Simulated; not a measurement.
CsCl (CsCl type, Pm-3m), DFT-PBEsol with PAW potentials: ε∞ = 2.98, cell volume 67.35 Å³. Infrared-active transverse modes:

| ω_TO (cm⁻¹) | oscillator strength S_xx (e²/amu) |
|---|---|
| 92.8 | 0.06429 |

### Question
Compute the static dielectric constant.

### Answer
Each mode adds (4.921e7/V) S/ω²: 5.46. So ε0 = 8.43.

### Question
What LO frequency does the Lyddane–Sachs–Teller relation give?

### Answer
ω_LO = ω_TO √(ε0/ε∞) = 156 cm⁻¹.

The PBEsol relaxation kept the symmetry of its start. Scalar-relativistic: spin–orbit coupling is off unless named, which matters more the heavier the elements.

Potentials: the earlier of the program's two PAW sets. The files were generated under PBE; for other functionals the program regenerates the frozen cores, and for LDA and PBEsol the local potential too.
